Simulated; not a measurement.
According to the unnamed program at the PBEsol level (PAW), LiIn in the cubic phase (Fd-3m; In on 8a, Li on 8b) relaxes to a = 6.781 Å. Its formation energy from the elements is -0.30 eV/atom, with no fitted shifts.

Electronic character: metallic (no gap). Gap from PBEsol with spin–orbit coupling: none (metallic).

The bulk modulus is 38.6 GPa. The relaxed-ion elastic constants in GPa are C11 = 42.9, C12 = 36.1, C44 = 30.6. The elastic constants imply a Debye temperature near 200 K. The highest mode at Γ lies at 280 cm⁻¹.

The workflow started from an entry of the Crystallography Open Database (COD). Its standing as an ambient phase is unchecked. The cell was relaxed with PBEsol under the symmetry of its start; of distortions, only those at the zone centre were tested. As this level gives no gap, shear constants depend on the k-mesh and smearing (Fermi–Dirac, 0.1 eV here). As this level gives no gap, phonon frequencies hold no LO–TO term and depend on the k-mesh and smearing (Fermi–Dirac, 0.1 eV here). The references are the lowest solids computed at this level, not always the standard phases. Spin–orbit coupling is left out wherever it is not named.

Potentials: the later of the program's two PAW sets.
